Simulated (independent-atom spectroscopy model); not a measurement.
**Electron backscattering and penetration of Rb₃LiErV₂O₈**

Material: Rb₃LiErV₂O₈, density 4.228 g/cm³ (from a DFT-relaxed cell). Simulated by single-scattering Monte Carlo in a thick homogeneous target (6000 tracks per energy, so values carry statistical noise): Dirac partial-wave elastic cross sections of free atoms and continuous slowing down by the Joy-Luo formula, without straggling or secondary electrons. Tracks are followed down to 3 % of the beam energy or 100 eV, whichever is larger.

Beam tilt 0° from the normal.

```
beam (keV)  backscatter coefficient  mean exit energy / beam energy  depth holding 99 % of tracks (nm)  median deposition depth (nm)  radius holding 90 % of exits (nm)
         3                     0.29                            0.69                                110                            34                                 57
        15                     0.31                            0.70                               1400                           430                                740
        30                     0.31                            0.70                               4300                          1400                               2400
```

Run: 1.2 s of CPU time on 1 thread of Intel(R) Xeon(R) Processor @ 2.60GHz (shared host), peak memory 0.87 GiB.
